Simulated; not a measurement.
## PaTe2 in the fluorite structure

The computed numbers are results of PBEsol, scalar-relativistic (collinear spin) in a plane-wave PAW code at 420 eV, Γ-centred 8×8×8 mesh, 0.05 eV Gaussian smearing. The datasets are the program's generated set soft_2.

```yaml
crystal:
  lattice:
    - [0.00000, 3.63277, 3.63277]
    - [3.63277, 0.00000, 3.63277]
    - [3.63277, 3.63277, 0.00000]
  atoms:
    - { symbol: Pa, position: [0.00000, 0.00000, 0.00000] }
    - { symbol: Te, position: [0.25000, 0.25000, 0.25000] }
    - { symbol: Te, position: [0.75000, 0.75000, 0.75000] }
```

This is a trial structure made by placing the elements on a prototype's sites, so it needn't be the stable form.

Magnetic state: ferromagnetic, site spin moments Pa 0.85 μB.

The cell has space group Fm-3m (read at 0.01 Å). In it the stress is 0.00, 0.00, 0.00, 0.00, 0.00, 0.00 GPa and the largest force component 0.000 eV/Å. Each change below starts from this cell, without further relaxation. Stress is in GPa, positive in compression, in the order xx, yy, zz, yz, xz, xy; energies are counted from the cell above and are free energies with the smearing's entropy, which match forces and stress in a metal.

Question: What happens when atom 1 (Pa) is moved by 0.02 Å along z?

Answer: The energy changes by 1.3 meV per cell, and the force on it along the shift is -0.129 eV/Å (−F/u = 6.45 eV/Å²). Stress: 0.01, 0.01, 0.00, 0.00, 0.00, 0.00.
```
atom  Fx (eV/Å)     Fy      Fz
 Pa1      0.000  0.000  -0.129
 Te2      0.000  0.000   0.065
 Te3      0.000  0.000   0.065
```
In a harmonic crystal the energy would rise by −½F·u = ½ × 6.45 × 0.02² eV = 1.3 meV, which matches.

Question: What stress follows from an engineering strain of 3 % in xx, atoms carried along?

Answer: -2.73, -1.15, -1.15, 0.00, 0.00, 0.00 GPa; the energy changes by 25.1 meV per cell. Spin moments: Pa 0.89 μB.
The change of the stress over the strain gives a clamped-atom stiffness of about 91 GPa for this component, a secant value that lies under the elastic constant in tension and over it in compression, by several per cent for each per cent of strain.
In a harmonic crystal the energy would rise by V(½Cε² − σ₀ε), with σ₀ the stress of the unstrained cell, = 24.5 meV, which matches.

Semilocal functionals without a Hubbard U often give a metal, as here, for f-electron compounds that are insulators. These numbers lack spin–orbit coupling. The run wasn't fully tested for a lower electronic state. Site moments are of spin, integrated over atomic spheres. Only parallel moments were tried, so the real magnetic order may be another.

Cost: 3 timed runs behind this (inputs of 3 atoms) took 11 to 13 s of wall time each, on 4 threads (processor not recorded). The program was a development build.
